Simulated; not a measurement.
**KIn9Ni2, first-principles data**

KIn₉Ni₂:
```
CELL_PARAMETERS angstrom
      8.72093     0.00000     0.00000
     -4.36047     7.55255     0.00000
      0.00000     0.00000     4.35839
ATOMIC_POSITIONS crystal
  K  0.00000 0.00000 0.00000
  Ni 0.33333 0.66667 0.00000
  Ni 0.66667 0.33333 0.00000
  In 0.20880 0.41759 0.50000
  In 0.79120 0.20880 0.50000
  In 0.58241 0.79120 0.50000
  In 0.79120 0.58241 0.50000
  In 0.20880 0.79120 0.50000
  In 0.41759 0.20880 0.50000
  In 0.00000 0.50000 0.00000
  In 0.50000 0.00000 0.00000
  In 0.50000 0.50000 0.00000
```

Space group P6/mmm (No. 191); conventional cell a = 8.721 Å, b = 8.721 Å, c = 4.358 Å, α = 90.00°, β = 90.00°, γ = 120.00°.

Method: the unnamed program at the r²SCAN level (PAW). Geometry: relaxed at this level of theory. Other levels are named where they apply.

**Cell and energy**

Volume per atom: 23.92 Å³
Density: 6.88 g/cm³
Formation energy from the elements (no fitted shifts): -0.20 eV/atom

**Electronic structure**

- Electronic character = metallic (no gap)
- Density of states at the Fermi level = 0.31 states/eV per atom (mean over ±0.08 eV)

**Magnetism**

* **Magnetic order**: non-magnetic (starting moments vanished)

**Mechanics**

- Bulk modulus (Birch–Murnaghan fit) = 50.5 GPa
- Pressure derivative B′ = 5.3

**Charges**

- Bader charges = K +0.78, Ni -0.57, In 0.00 to +0.13 e

The measured cell (COD 4301695, doi:10.1021/ic8019765; 293 K, pressure taken as ambient) has 23.64 Å³ per atom; the computed volume differs by 1.2 %, which includes thermal expansion and zero-point motion.

The workflow started from an entry of the Crystallography Open Database (COD, 293 K). Whether it is the stable phase at ambient conditions was not checked. Symmetry was held in the r²SCAN relaxation; its stability against distortions is not shown here. The workflow began spin-polarised and lost its moments. Axis ratios of metals converge slowly with the k-mesh, so a and c are less sure than the volume. The references are the lowest solids computed at this level, not always the standard phases. Scalar-relativistic: spin–orbit coupling is off unless named, which matters more the heavier the elements.

Potentials: the later of the program's two PAW sets.
